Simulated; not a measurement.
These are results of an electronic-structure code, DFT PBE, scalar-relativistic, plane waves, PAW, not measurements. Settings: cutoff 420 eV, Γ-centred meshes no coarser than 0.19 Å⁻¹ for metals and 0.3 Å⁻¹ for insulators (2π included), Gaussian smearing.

All energies are static (0 K, no zero-point motion). Only the structures computed here compete, so a lower one can exist. The k mesh leaves about 4 meV/atom of noise in metals. No run is spin-polarised.

4 distinct structures were compared, and 2 of them are shown here.

Task: Order these relaxed structures of BeCdO2 by energy, lowest first, with the energy over the lowest of them.
A.

```cif
data_structure
_symmetry_space_group_name_H-M 'R-3m:H'
_symmetry_Int_Tables_number 166
_cell_length_a 2.9287
_cell_length_b 2.9287
_cell_length_c 15.5425
_cell_angle_alpha 90.000
_cell_angle_beta 90.000
_cell_angle_gamma 120.000
_cell_volume 115.46
loop_
_atom_site_label
_atom_site_type_symbol
_atom_site_symmetry_multiplicity
_atom_site_Wyckoff_symbol
_atom_site_fract_x
_atom_site_fract_y
_atom_site_fract_z
_atom_site_occupancy
Be1 Be 3 a 0.00000 0.00000 0.00000 1
Cd1 Cd 3 b 0.66667 0.33333 0.83333 1
O1 O 6 c 0.00000 0.00000 0.72924 1
```

B.

```cif
data_structure
_symmetry_space_group_name_H-M 'P4/nmm:1'
_symmetry_Int_Tables_number 129
_cell_length_a 4.1436
_cell_length_b 4.1436
_cell_length_c 5.1899
_cell_angle_alpha 90.000
_cell_angle_beta 90.000
_cell_angle_gamma 90.000
_cell_volume 89.11
loop_
_atom_site_label
_atom_site_type_symbol
_atom_site_symmetry_multiplicity
_atom_site_Wyckoff_symbol
_atom_site_fract_x
_atom_site_fract_y
_atom_site_fract_z
_atom_site_occupancy
Be1 Be 2 c 0.00000 0.50000 0.44038 1
Cd1 Cd 2 a 0.00000 0.00000 0.00000 1
O1 O 2 c 0.50000 0.00000 0.86139 1
O2 O 2 b 0.00000 0.00000 0.50000 1
```

Result: A (0 meV/atom), B (71 meV/atom).

Wall-clock times, where recorded: PBE cell relaxation (6 runs, 2 to 8 atoms), 12 to 76 s each on 1 to 2 threads; PBE relaxation (2 atoms), 87 s on one thread. They ran on Arm Neoverse V1 (where recorded). Each time covers all that its run computed. Some hosts were shared, and the program was a development build.
